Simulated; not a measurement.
RaSn in the CsCl-type structure

Level of theory: DFT, PBE, scalar-relativistic, no spin polarisation; plane waves to 600 eV with PAW datasets, 8×8×8 k-mesh, Gaussian smearing of 0.05 eV. The datasets are the program's generated set soft_2.

```
CELL_PARAMETERS angstrom
4.37182 0.00000 0.00000
0.00000 4.37182 0.00000
0.00000 0.00000 4.37182
ATOMIC_POSITIONS crystal
Ra 0.00000 0.00000 0.00000
Sn 0.50000 0.50000 0.50000
```

The structure was built from a prototype; whether the compound forms in it isn't claimed.

Path: Γ–X–M–Γ–R–X | R–M, with Γ = (0.000, 0.000, 0.000), X = (0.000, 0.500, 0.000), M = (0.500, 0.500, 0.000), R = (0.500, 0.500, 0.500) in reciprocal vectors of the calculation's cell.

Problem. Is it a metal or an insulator, and if it has a gap, where are the band edges on this path?

Solution. A metal: bands cross the Fermi level.

Levels between -4 and 2 eV from the Fermi level at the path's named points:
```tsv
point	below E_F (eV)	above E_F (eV)
Γ		0.67 0.67 1.21 1.21 1.21
X	-2.93	0.39 0.39 1.47
M	-0.80 -0.80	0.57 1.65
R	-2.08 -2.08 -2.08
```

Scalar-relativistic only: spin–orbit splittings of the heavy atoms' levels are missing.

Cost: the PBE single point behind this (2 atoms in its input) needed 17 s (wall time) on 2 threads (processor not recorded). The program was a development build.
